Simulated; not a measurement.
Input and command of a plane-wave DFT calculation:

```yaml
crystal:
  lattice:
    - [8.2752958087, 0.0, 0.0]
    - [0.0, 8.2752958087, 0.0]
    - [-2.0688239522, -2.0688239522, 7.9751172484]
  atoms:
    - { symbol: Zr, position: [0.2598522581, 0.5031983693, 0.0017254907] }
    - { symbol: Zr, position: [0.7487079019, 0.4987156174, 0.0065612347] }
    - { symbol: Zr, position: [0.2506213401, 0.001795865, 0.9932471475] }
    - { symbol: Zr, position: [0.7478525823, 0.014369393, 0.0053756263] }
    - { symbol: Zr, position: [0.5065424665, 0.2577225263, 0.0146409827] }
    - { symbol: Zr, position: [0.0045665729, 0.257631084, 0.0055383402] }
    - { symbol: Zr, position: [0.5085517363, 0.7547207675, 0.9990807381] }
    - { symbol: Zr, position: [0.9973730596, 0.749917532, 0.001874215] }
    - { symbol: Zr, position: [0.1734212522, 0.163719999, 0.6492829948] }
    - { symbol: Zr, position: [0.6595581489, 0.1672068348, 0.641593747] }
    - { symbol: Zr, position: [0.1777648911, 0.6553591617, 0.6405720523] }
    - { symbol: Zr, position: [0.6568671199, 0.6645034936, 0.6406811824] }
    - { symbol: Zr, position: [0.3296853196, 0.3518952385, 0.3510492969] }
    - { symbol: Zr, position: [0.8470608757, 0.3351088979, 0.3591785403] }
    - { symbol: Zr, position: [0.3477577023, 0.8480621235, 0.369069764] }
    - { symbol: Zr, position: [0.8341801121, 0.8461490828, 0.3533798175] }
    - { symbol: Sb, position: [0.0678181269, 0.064809026, 0.2769536911] }
    - { symbol: Sb, position: [0.5592028961, 0.0703669844, 0.2821176756] }
    - { symbol: Sb, position: [0.0751782141, 0.5762366198, 0.2796558737] }
    - { symbol: Sb, position: [0.5784054443, 0.5775822008, 0.2739374128] }
    - { symbol: Sb, position: [0.4363960959, 0.434209626, 0.726552631] }
    - { symbol: Sb, position: [0.9303910977, 0.4324183701, 0.7222143692] }
    - { symbol: Sb, position: [0.4376466813, 0.9382934208, 0.731452412] }
    - { symbol: Sb, position: [0.9246411415, 0.9353795775, 0.7266940153] }
basis:
  ecutwfc: 420
kpoints:
  mp_grid: { grid: [4, 4, 4] }
hamiltonian:
  xc: pbe
scf:
  occupations: { method: fermi_dirac, width: 0.05 }
output:
  forces: true
  stress: true
  eigenvalues: true
  populations: true
```

```bash
dft run input.yaml --threads 4 --pin off --max-ram 9216MiB --backend cpu --events-out ev --progress --plain --runs-dir out
```

Processor: Arm Neoverse V2, 4 threads, on a host shared with other jobs.

Estimate time, memory and problem size.

About 2.6 min on 4 threads of Arm Neoverse V2, on a shared host, peak memory 3.8 GiB. It solves 188 bands at 36 k points (the mesh reduced by the symmetry that the task leaves, which can be less than the crystal's) with about 10677 plane waves, in 8 SCF iterations.
